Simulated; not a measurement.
## YAl3N4 and its competing phases

Computed with DFT PBE, scalar-relativistic, plane waves, PAW. All cells share a 420 eV cutoff and Γ-centred k meshes spaced at most about 0.3 Å⁻¹ (2π included). No spin polarisation.

Formation energies are uncorrected and refer to the elements' standard structures at the same level (N₂ as a molecule).

Temperature and zero-point effects are left out.

The competitors are the elements and 9 reference phases of this chemical system (from databases or known types, among them AlN, Y2Al, Y2AlN3, Y3Al2, YAl, YAl2, YAl2N3, YAl3), relaxed at the same level; other known phases may be missing.

The candidate was reached from: Y and Al ordered on zinc blende sites.

```
Y Al N
1.0
    -2.34668    2.34668    4.46799
     2.34668   -2.34668    4.46799
     2.34668    2.34668   -4.46799
Y Al N
1 3 4
Cartesian
  0.0000 0.0000 4.4680
  0.0000 0.0000 0.0000
  2.3467 0.0000 2.2340
  0.0000 2.3467 2.2340
  1.0381 1.0381 -1.2296
  1.3086 -1.3086 5.6976
  1.3086 1.3086 3.2384
  -1.3086 1.3086 5.6976
```

**Question.** Is it stable, and against what?

**Answer.** Not stable. Its formation energy is -1.238 eV/atom. The lowest competing mixture at this composition is this:

```csv
phase,space group,source,share of atoms,ΔE_f (eV/atom)
AlN,P6_3mc (No. 186),COD,0.7500,-1.368
YN,Fm-3m (No. 225),textbook type,0.2500,-1.699
```

The mixture lies at -1.451 eV/atom, and the candidate lies 0.21 eV/atom above it. The candidate matches no cell in the subsets of the Crystallography Open Database and the Materials Project at hand. A phase this far over the hull is unlikely to be made.
